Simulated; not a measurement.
Input, command and steps of a relaxation.

```yaml
crystal:
  lattice:
    - [0.0, 5.4423087442, -5.4423087442]
    - [5.4423087442, 5.4423087442, 0.0]
    - [5.4423087442, 0.0, -5.4423087442]
  atoms:
    - { symbol: Zn, position: [0.5, 0.5, 0.0] }
    - { symbol: Zn, position: [0.5, 0.0, 0.0] }
    - { symbol: Zn, position: [1.0, 0.5, 0.0] }
    - { symbol: Zn, position: [1.0, 0.0, 0.0] }
    - { symbol: Zn, position: [0.5, 0.5, 0.5] }
    - { symbol: Zn, position: [0.5, 0.0, 0.5] }
    - { symbol: Zn, position: [1.0, 0.5, 0.5] }
    - { symbol: Zn, position: [1.0, 0.0, 0.5] }
    - { symbol: P, position: [0.375, 0.375, 0.375], spin: 1.0 }
    - { symbol: S, position: [0.875, 0.375, 0.375] }
    - { symbol: S, position: [0.875, 0.875, 0.375] }
    - { symbol: S, position: [0.375, 0.375, 0.875] }
    - { symbol: S, position: [0.375, 0.875, 0.875] }
    - { symbol: S, position: [0.875, 0.375, 0.875] }
    - { symbol: S, position: [0.875, 0.875, 0.875] }
basis:
  ecutwfc: 420
  xc_grid: 2
kpoints:
  mp_grid: { grid: [2, 2, 2], shift: [0.0, 0.0, 0.0] }
hamiltonian:
  xc: pbe
scf:
  occupations: { method: gaussian, width: 0.02 }
output:
  forces: true
  stress: false
  eigenvalues: true
  populations: true
  write_density: true
  write_potential: true
  elf: true
  volumetric_format: npy
magnetization:
  spin_polarized: true
relax:
  adjacent_minimum: "off"
  f_tol: 0.02
  max_steps: 60
```

```bash
dft run input.yaml --threads 4 --pin off --max-ram 8192MiB --backend cpu --events-out ev --progress --plain --runs-dir out
```

Computed with an electronic-structure code, DFT PBE, scalar-relativistic, plane waves, PAW.

The cell holds a point defect: P on a S site beside a S vacancy, neutral.

Of 5 frames 5 are shown, positions in Å and forces in eV/Å; the SCF threshold varies from step to step.

```xyz
15
Lattice="0.0000 5.4423 -5.4423 5.4423 5.4423 0.0000 5.4423 0.0000 -5.4423" Properties=species:S:1:pos:R:3:forces:R:3 pbc="T T T" step=1 free_energy_over_end_meV_per_atom=26.09
Zn    2.7212    5.4423   -2.7212    0.3398   -0.3398   -0.4975
Zn    0.0000    2.7212   -2.7212   -0.2380    0.2380    0.4160
Zn    2.7212    8.1635   -5.4423   -0.1748   -0.1748    0.0080
Zn    0.0000    5.4423   -5.4423    0.1748    0.1748    0.0080
Zn    5.4423    5.4423   -5.4423   -0.6214   -0.6214    0.0454
Zn    2.7212    2.7212   -5.4423    0.6214    0.6214    0.0454
Zn    5.4423    8.1635   -8.1635   -0.3398    0.3398   -0.4975
Zn    2.7212    5.4423   -8.1635    0.2380   -0.2380    0.4160
P     4.0817    4.0817   -4.0817    0.0000    0.0000    0.4915
S     4.0817    6.8029   -6.8029   -0.0029    0.1278   -0.0834
S     6.8029    9.5240   -6.8029   -0.1278    0.0029   -0.0834
S     6.8029    4.0817   -6.8029    0.1278   -0.0029   -0.0834
S     9.5240    6.8029   -6.8029    0.0029   -0.1278   -0.0834
S     6.8029    6.8029   -9.5240    0.0000    0.0000    0.0204
S     9.5240    9.5240   -9.5240    0.0000    0.0000   -0.1221
15
Lattice="0.0000 5.4423 -5.4423 5.4423 5.4423 0.0000 5.4423 0.0000 -5.4423" Properties=species:S:1:pos:R:3:forces:R:3 pbc="T T T" step=2 free_energy_over_end_meV_per_atom=4.74
Zn    2.7306    5.4328   -2.7442    0.1071   -0.1071   -0.2912
Zn   -0.0546    2.7757   -2.6651   -0.1055    0.1055    0.2174
Zn    2.7040    8.1463   -5.4467   -0.1357   -0.1357    0.0262
Zn    0.0172    5.4595   -5.4467    0.1357    0.1357    0.0262
Zn    5.3460    5.3460   -5.4771   -0.3054   -0.3054    0.0626
Zn    2.8175    2.8175   -5.4771    0.3054    0.3054    0.0626
Zn    5.4328    8.1730   -8.1865   -0.1071    0.1071   -0.2912
Zn    2.7757    5.3878   -8.1074    0.1055   -0.1055    0.2174
P     4.0817    4.0817   -4.0157    0.0000    0.0000   -0.0630
S     4.0868    6.8220   -6.8093    0.0035   -0.1125   -0.0100
S     6.7838    9.5189   -6.8093    0.1125   -0.0035   -0.0100
S     6.8220    4.0868   -6.8093   -0.1125    0.0035   -0.0100
S     9.5189    6.7838   -6.8093   -0.0035    0.1125   -0.0100
S     6.8029    6.8029   -9.5162    0.0000    0.0000   -0.0199
S     9.5240    9.5240   -9.5602    0.0000    0.0000    0.0929
15
Lattice="0.0000 5.4423 -5.4423 5.4423 5.4423 0.0000 5.4423 0.0000 -5.4423" Properties=species:S:1:pos:R:3:forces:R:3 pbc="T T T" step=3 free_energy_over_end_meV_per_atom=1.96
Zn    2.7106    5.4529   -2.7973    0.1677   -0.1677    0.1403
Zn   -0.0827    2.8039   -2.6142   -0.1091    0.1091   -0.0018
Zn    2.6684    8.1107   -5.4767    0.2077    0.2077    0.0521
Zn    0.0527    5.4950   -5.4767   -0.2077   -0.2077    0.0521
Zn    5.3135    5.3135   -5.4671   -0.1463   -0.1463    0.0515
Zn    2.8499    2.8499   -5.4671    0.1463    0.1463    0.0515
Zn    5.4529    8.1529   -8.2396   -0.1677    0.1677    0.1403
Zn    2.8039    5.3596   -8.0565    0.1091   -0.1091   -0.0018
P     4.0817    4.0817   -3.9837    0.0000    0.0000   -0.1893
S     4.1036    6.8132   -6.8021    0.0373   -0.0180   -0.0498
S     6.7926    9.5022   -6.8021    0.0180   -0.0373   -0.0498
S     6.8132    4.1036   -6.8021   -0.0180    0.0373   -0.0498
S     9.5022    6.7926   -6.8021   -0.0373    0.0180   -0.0498
S     6.8029    6.8029   -9.5359    0.0000    0.0000   -0.0200
S     9.5240    9.5240   -9.5566    0.0000    0.0000   -0.0753
15
Lattice="0.0000 5.4423 -5.4423 5.4423 5.4423 0.0000 5.4423 0.0000 -5.4423" Properties=species:S:1:pos:R:3:forces:R:3 pbc="T T T" step=4 free_energy_over_end_meV_per_atom=0.02
Zn    2.7320    5.4315   -2.7858   -0.0082    0.0082    0.0113
Zn   -0.0995    2.8206   -2.6049   -0.0062    0.0062   -0.0025
Zn    2.6898    8.1321   -5.4600   -0.0005   -0.0005    0.0060
Zn    0.0314    5.4737   -5.4600    0.0005    0.0005    0.0060
Zn    5.2981    5.2981   -5.4845   -0.0140   -0.0140    0.0059
Zn    2.8654    2.8654   -5.4845    0.0140    0.0140    0.0059
Zn    5.4315    8.1743   -8.2281    0.0082   -0.0082    0.0113
Zn    2.8206    5.3428   -8.0472    0.0062   -0.0062   -0.0025
P     4.0817    4.0817   -4.0085    0.0000    0.0000    0.0059
S     4.1038    6.8125   -6.8070    0.0007    0.0316   -0.0043
S     6.7933    9.5019   -6.8070   -0.0316   -0.0007   -0.0043
S     6.8125    4.1038   -6.8070    0.0316    0.0007   -0.0043
S     9.5019    6.7933   -6.8070   -0.0007   -0.0316   -0.0043
S     6.8029    6.8029   -9.5304    0.0000    0.0000   -0.0099
S     9.5240    9.5240   -9.5578    0.0000    0.0000   -0.0203
15
Lattice="0.0000 5.4423 -5.4423 5.4423 5.4423 0.0000 5.4423 0.0000 -5.4423" Properties=species:S:1:pos:R:3:forces:R:3 pbc="T T T" step=5 free_energy_over_end_meV_per_atom=0.00
Zn    2.7293    5.4342   -2.7839    0.0029   -0.0029   -0.0009
Zn   -0.1009    2.8221   -2.6057    0.0027   -0.0027   -0.0020
Zn    2.6896    8.1319   -5.4603    0.0022    0.0022   -0.0021
Zn    0.0316    5.4739   -5.4603   -0.0022   -0.0022   -0.0021
Zn    5.2934    5.2934   -5.4841    0.0020    0.0020   -0.0068
Zn    2.8700    2.8700   -5.4841   -0.0020   -0.0020   -0.0068
Zn    5.4342    8.1716   -8.2262   -0.0029    0.0029   -0.0009
Zn    2.8221    5.3414   -8.0480   -0.0027    0.0027   -0.0020
P     4.0817    4.0817   -4.0033    0.0000    0.0000    0.0079
S     4.1037    6.8140   -6.8075    0.0031   -0.0023    0.0033
S     6.7918    9.5021   -6.8075    0.0023   -0.0031    0.0033
S     6.8140    4.1037   -6.8075   -0.0023    0.0031    0.0033
S     9.5021    6.7918   -6.8075   -0.0031    0.0023    0.0033
S     6.8029    6.8029   -9.5329    0.0000    0.0000    0.0022
S     9.5240    9.5240   -9.5610    0.0000    0.0000    0.0004
```

A run of the PBE relaxation behind this (15 atoms in its input) took 26 s of wall time on 4 threads of AMD EPYC 7B13 (Zen 3), with a peak memory of 1.2 GiB. The host was shared, so the time is rough. The program was a development build.
